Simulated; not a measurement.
Relaxed-ion elastic tensor of SbPd (CsCl type, Pm-3m) in GPa (Voigt order), PBEsol (plane waves, PAW); density 10.01 g/cm³, 18.92 Å³ per atom.

```
 140   120   120   0.0   0.0   0.0
 120   140   120   0.0   0.0   0.0
 120   120   140   0.0   0.0   0.0
 0.0   0.0   0.0  25.4   0.0   0.0
 0.0   0.0   0.0   0.0  25.4   0.0
 0.0   0.0   0.0   0.0   0.0  25.4
```

### Question
Is the crystal mechanically stable?

### Answer
Yes: the smallest eigenvalue of C is 19.9 GPa.

### Question
Work out the Voigt, Reuss and Hill averages.

### Answer
K_V = 127, K_R = 127, K_H = 127; G_V = 19.2, G_R = 15.7, G_H = 17.5 GPa.

### Question
Give Young's modulus, Poisson's ratio, Pugh's ratio and the universal anisotropy index.

### Answer
E = 9KG/(3K + G) = 50.1 GPa; ν = 0.43; K/G = 7.28 (ductile by the Pugh limit of 1.75); A_U = 5G_V/G_R + K_V/K_R − 6 = 1.14.

### Question
Estimate the sound speeds and the Debye temperature.

### Answer
v_l = √((K + 4G/3)/ρ) = 3880 m/s, v_t = √(G/ρ) = 1320 m/s, mean 1500 m/s; Θ = (h/k)(3n/4πV)^(1/3) v_m = 168 K.

### Question
Give the Zener ratio and Young's modulus along [100], [110] and [111].

### Answer
A = 2C44/(C11 − C12) = 2.56; 1/E = S11 − 2(S11 − S12 − S44/2)Γ with Γ = 0, 1/4, 1/3 gives 29.1, 52.4, 71.6 GPa.

The cell is a constructed one: a structure type filled with these elements; neither database checked (COD, Materials Project) lists it. COD files the formula under space group No. 194. Its standing as an ambient phase is unchecked. Symmetry was held in the PBEsol relaxation; whether a distortion lowers the energy is not shown. No spin polarisation was allowed. As this level gives no gap, shear constants depend on the k-mesh and smearing (Fermi–Dirac, 0.1 eV here). Scalar-relativistic: spin–orbit coupling is off unless named, which matters more the heavier the elements.

Potentials: the earlier of the program's two PAW sets. The files were generated under PBE; for other functionals the program regenerates the frozen cores, and for LDA and PBEsol the local potential too.
